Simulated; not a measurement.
Computed with DFT PBE, scalar-relativistic, plane waves, PAW. Settings: cutoff 420 eV, Γ-centred meshes spaced at most about 0.3 Å⁻¹, and about 0.25 Å⁻¹ or finer for metals (2π included), Gaussian smearing. No spin polarisation.

All energies are static (0 K, no zero-point motion).

Two forms of NbTlTe2 were relaxed alike.

A.

```xyz
4
Lattice="3.4909 0.0000 0.0000 0.0000 3.4909 0.0000 0.0000 0.0000 8.6013" Properties=species:S:1:pos:R:3 pbc="T T T"
Nb    1.7454    1.7454    0.0000
Tl    1.7454    1.7454    4.3006
Te    0.0000    0.0000    6.9616
Te    0.0000    0.0000    1.6397
```

B.

```xyz
4
Lattice="4.0816 0.0000 0.0000 -2.0408 3.5347 0.0000 0.0000 0.0000 9.9205" Properties=species:S:1:pos:R:3 pbc="T T T"
Nb    0.0000    2.3565    0.3660
Tl    2.0408    1.1782    5.0938
Te    0.0000    2.3565    3.0007
Te    2.0408    1.1782    8.9005
```

Problem. Which is lower in energy, and by how much?

Solution. A is lower, by 0.33 eV/atom. A has space group P4/mmm (No. 123), 26.2 Å³/atom and no gap on its mesh; B has space group P3m1 (No. 156), 35.8 Å³/atom and no gap. Counting Te atoms around Nb and Tl (those within 1.25 times the shortest such distance or 1.15 times the sum of covalent radii, 1.27 where that leaves under three; a plus sign parts nearer from farther groups; the shortest distance is added where it exceeds 1.18 times the sum of covalent radii), A has Nb 8, Tl 8 from 3.6 Å and B has Nb 4, Tl 3+1. Both come from invented guesses.

Weakly bound directions are ill-defined at this level, which has no dispersion term (P3m1), and this can change margins and order among such cells. Spin–orbit coupling, which can matter for Te and Tl, is left out. Cells relaxed within their symmetry can be saddle points.
